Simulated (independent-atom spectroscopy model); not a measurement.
Simulated: angle-resolved photoelectron peak ratio of a uniform film on a substrate, with effective attenuation lengths from TPP-2M inelastic mean free paths (nominal band gaps) corrected for elastic scattering by the single-scattering albedo, Dirac-Hartree-Slater cross sections, magic-angle geometry in the dipole approximation. Angles are from the surface normal. Film C (2.17 g/cm³) on Al₂O₃ (3.95 g/cm³), photon energy 1486.7 eV, peaks C 1s (film) and O 1s (substrate).

Attenuation lengths: 2.88 nm for the film peak in the film, 2.37 nm for the substrate peak in the film and 2.06 nm in the substrate.

**Question.** The model is R = R∞·[1 − exp(−d/(L_f cos θ))]/exp(−d/(L_s cos θ)), with L_f and L_s the lengths of the film and substrate peaks in the film, and R∞ = 0.7411 the ratio of the two bulk signals. How thick is the film?

```csv
emission angle (°),film/substrate ratio
0,0.104
10,0.106
20,0.112
30,0.122
40,0.140
45,0.153
50,0.171
55,0.195
```

**Answer.** d = 0.37 nm. At normal emission 1 − exp(−d/L_f) = 0.120 and exp(−d/L_s) = 0.856, which gives R ≈ 0.104.
